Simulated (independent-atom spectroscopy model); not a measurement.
**Electron backscattering and penetration of BaGdCo₂O₅**

Material: BaGdCo₂O₅, density 7.206 g/cm³ (from a DFT-relaxed cell). Monte Carlo simulation with 6000 electron tracks, free-atom Dirac elastic cross sections and the Joy-Luo stopping power; no straggling, secondaries or channelling.

Beam tilt 70° from the normal.

```csv
beam (keV),backscatter coefficient,mean exit energy / beam energy,depth holding 99 % of tracks (nm),median deposition depth (nm),radius holding 90 % of exits (nm)
15,0.61,0.82,710,180,420
20,0.61,0.83,1100,280,650
30,0.63,0.83,2200,570,1300
```

Run: 1.5 s of CPU time on 1 thread of Intel(R) Xeon(R) Processor @ 2.60GHz (shared host), peak memory 0.87 GiB.
